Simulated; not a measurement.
TiO₂ (Pbca), relaxed and computed with several functionals (plane waves, PAW).

| functional | a (Å) | c (Å) | V (Å³/atom) | gap (eV) | ΔH_f (eV/atom) | K_Hill (GPa) | G_Hill (GPa) | highest Γ mode, no LO–TO term (cm⁻¹) | electron conductivity mass (mₑ) | Θ_D (K) |
|---|---|---|---|---|---|---|---|---|---|---|
| LDA | 5.076 | 5.389 | 10.36 | 2.32 | -3.21 | 230 | 90.9 | 864 | 1.3 | 706 |
| PBE | (withheld) | (withheld) | (withheld) | (withheld) | (withheld) | (withheld) | (withheld) | (withheld) | (withheld) | (withheld) |
| r²SCAN | 5.135 | 5.454 | 10.72 | 2.74 | -3.29 | 216 | 89.9 | 860 | 1.5 | 706 |
| PBEsol | 5.120 | 5.439 | 10.64 | 2.34 | -3.08 | 212 | 85.3 | 844 | 1.5 | 687 |

Question: What belongs in the gaps?

Answer: 
- PBE, a (Å): 5.170
- PBE, c (Å): 5.504
- PBE, V (Å³/atom): 10.98
- PBE, gap (eV): 2.39
- PBE, ΔH_f (eV/atom): -3.02
- PBE, K_Hill (GPa): 188
- PBE, G_Hill (GPa): 78.2
- PBE, highest Γ mode, no LO–TO term (cm⁻¹): 823
- PBE, electron conductivity mass (mₑ): 1.6
- PBE, Θ_D (K): 661

All cells were relaxed under the symmetry of their starts (and spin orders); stability against distortions was not tested throughout. Rows with no word on spin ran without spin polarisation.

Potentials: the later of the program's two PAW sets.

The program is a plane-wave DFT code.

Formation energies count from the lowest solids of the elements computed at the same level, not from gases.
